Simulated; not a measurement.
**Magnetic orders of HfTaV4**

The calculation used DFT r2SCAN, scalar-relativistic, plane waves, PAW.

```
CELL_PARAMETERS angstrom
0.00000 3.60816 3.60816
3.60816 0.00000 3.60816
3.60816 3.60816 0.00000
ATOMIC_POSITIONS crystal
Hf 0.75000 0.75000 0.75000
Ta 0.00000 0.00000 0.00000
V 0.37512 0.37512 0.37512
V 0.87462 0.37512 0.37512
V 0.37512 0.37512 0.87462
V 0.37512 0.87462 0.37512
```

```
plane-wave cutoff                               : 500 eV
Γ-centred k-mesh                                : 8×8×8
occupation rule                                 : Gaussian smearing, 0.1 eV
list of starting moments (μB, in atom order)    : 0 0 3.5 3.5 3.5 3.5
check for lower electronic states after the SCF : off
```

All runs keep this geometry, which isn't relaxed for the lowest state (largest force there 0.018 eV/Å, pressure -1.0 GPa) and needn't be a stable compound; relaxing each order can shift differences of a few meV. r2SCAN tends to overstate moments in metals, so a weak moment here may be absent in the real material. Site moments are spin moments in atom-centred spheres that scale with the neighbour distance. The states are those that the runs reached from these starts; a lower one can exist. No antiferromagnetic start is among these.

**Question.** Starts tried: no spin; large parallel starting moments. Which state comes out lowest, and what are the moments?

**Answer.** The lowest state is ferromagnetic, reached from the start “large parallel starting moments”, with site moments (μB) Hf +0.08, V +0.32 (×4).

```tsv
start	ends	energy above lowest (meV/atom)	site moments (μB)	gap on mesh (eV)	P (GPa)
no spin	non-magnetic	6.02	none over 0.05	metal	-1.9
large parallel starting moments	ferromagnetic	0.00	Hf +0.08, V +0.32 (×4)	metal	-1.0
```

Cost: 2 runs of about 5.4 core-minutes in all, on Arm Neoverse V1 (shared hosts).